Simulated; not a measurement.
Task: Name crystals whose computed values (LDA in a plane-wave PAW code) fall in these windows: highest Γ mode, no LO–TO term (cm⁻¹) 290 to 420; B₀ by P(V) fit (GPa) 90 to 120.

Result: 

```json
[
 {"crystal": "Al2Cu, P4/mmm (Al on 2e, Cu on 1a)", "highest Γ mode, no LO–TO term (cm⁻¹)": "359", "B₀ by P(V) fit (GPa)": "105"},
 {"crystal": "LaN, P6_3mc (La on 2b, N on 2b)", "highest Γ mode, no LO–TO term (cm⁻¹)": "372", "B₀ by P(V) fit (GPa)": "94.7"},
 {"crystal": "CaO, P6_3/mmc (Ca on 2d, O on 2c)", "highest Γ mode, no LO–TO term (cm⁻¹)": "399", "B₀ by P(V) fit (GPa)": "102"},
 {"crystal": "ZrAl3, Cu3Au type", "highest Γ mode, no LO–TO term (cm⁻¹)": "332", "B₀ by P(V) fit (GPa)": "113"},
 {"crystal": "ScSi, Cmcm (Sc on 4c, Si on 4c)", "highest Γ mode, no LO–TO term (cm⁻¹)": "404", "B₀ by P(V) fit (GPa)": "114"}
]
```
Others may fit too.

Not the usual ambient phase: Al2Cu, P4/mmm (Al on 2e, Cu on 1a); CaO, P6_3/mmc (Ca on 2d, O on 2c). Standing as an ambient phase not checked: LaN, P6_3mc (La on 2b, N on 2b); ZrAl3, Cu3Au type; ScSi, Cmcm (Sc on 4c, Si on 4c). All cells were relaxed under the symmetry of their starts (and spin orders); stability against distortions was not tested throughout. Rows with no word on spin ran without spin polarisation. Scalar-relativistic: spin–orbit coupling is off unless named, which matters more the heavier the elements.

Potentials: the later of the program's two PAW sets.
